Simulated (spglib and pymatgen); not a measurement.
## Al₂Au in Fm-3m

```cif
data_Al8Au4
_chemical_formula_sum 'Al8 Au4'
_space_group_name_H-M_alt 'Fm-3m'
_space_group_IT_number 225
_space_group_name_Hall '-F 4 2 3'
_cell_length_a 6.00467
_cell_length_b 6.00467
_cell_length_c 6.00467
_cell_angle_alpha 90.000
_cell_angle_beta 90.000
_cell_angle_gamma 90.000
loop_
_atom_site_label
_atom_site_type_symbol
_atom_site_symmetry_multiplicity
_atom_site_Wyckoff_symbol
_atom_site_fract_x
_atom_site_fract_y
_atom_site_fract_z
_atom_site_occupancy
Al1 Al 8 c 0.25000 0.25000 0.25000 1
Au1 Au 4 a 0.00000 0.00000 0.00000 1
```

**Question.** Describe the stacking of atomic layers parallel to (211) and the surface mesh of an ideal cut.

**Answer.** Surface mesh 4.246 Å × 10.400 Å, angle 90.0°, area 44.16 Å². The stacking repeats (up to a lateral shift) every 1.226 Å. Layers (atoms within 0.1 Å grouped), per mesh:

```csv
layer,height (Å),atoms,gap to next (Å)
1,0.00,Al2 Au,1.23
```

Structure: Materials Project mp-2647, relaxed with DFT. Worked out with spglib and pymatgen to 0.01 Å.
